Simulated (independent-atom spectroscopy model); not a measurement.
**Angle-resolved photoemission from 0.66 nm Zr on SiO₂**

Model calculation of the angle-resolved photoelectron peak ratio of a uniform film on a substrate, with effective attenuation lengths from TPP-2M inelastic mean free paths (nominal band gaps) corrected for elastic scattering by the single-scattering albedo, Dirac-Hartree-Slater cross sections, magic-angle geometry in the dipole approximation. Angles are from the surface normal. Film Zr (6.43 g/cm³) on SiO₂ (2.2 g/cm³), photon energy 1486.7 eV, peaks Zr 3p3/2 (film) and O 1s (substrate).

Attenuation lengths: 1.96 nm for the film peak in the film, 1.67 nm for the substrate peak in the film and 2.59 nm in the substrate.

The ratio is R = R∞·[1 − exp(−d/(L_f cos θ))]/exp(−d/(L_s cos θ)), with L_f and L_s the first two lengths and R∞ = 1.287 the ratio of the bulk signals, which holds the third.

| emission angle (°) | film/substrate ratio |
| --- | --- |
| 0 | 0.546 |
| 10 | 0.556 |
| 20 | 0.590 |
| 30 | 0.654 |
| 40 | 0.766 |
| 45 | 0.852 |
| 50 | 0.970 |
| 55 | 1.14 |
